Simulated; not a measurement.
Consider the following.

Cr$_{3}$B$_{4}$:
```yaml
crystal:
  lattice:
    - [-1.47557, 1.48047, 6.41311]
    - [1.47557, -1.48047, 6.41311]
    - [1.47557, 1.48047, -6.41311]
  atoms:
    - { symbol: Cr, position: [0.18542, 0.18542, 0.00000] }
    - { symbol: Cr, position: [0.81458, 0.81458, 0.00000] }
    - { symbol: B, position: [0.35910, 0.35910, 0.00000] }
    - { symbol: B, position: [0.64090, 0.64090, 0.00000] }
    - { symbol: Cr, position: [0.00000, 0.50000, 0.50000] }
    - { symbol: B, position: [0.43367, 0.93367, 0.50000] }
    - { symbol: B, position: [0.56633, 0.06633, 0.50000] }
```
The run is spin-polarised, in the one order tried: ferromagnetic.

This is the r²SCAN-relaxed structure.

Question: All from r²SCAN (plane waves, PAW), unless another level is named. Estimate the Bader charges.

Answer: Cr +0.85 to +1.11, B -0.73 to -0.67 e.

Space group Immm. The workflow started from an entry of the Crystallography Open Database (COD). Its standing as an ambient phase is unchecked. Symmetry was held in the r²SCAN relaxation; whether a distortion lowers the energy is not shown. Magnetic state: ferromagnetic, the only order run, not a proven ground state. Other orbital occupations within this spin state were not tried. For itinerant 3d metals, meta-GGAs of the SCAN family and hybrids are commonly reported to give too large moments.

Potentials: the later of the program's two PAW sets.
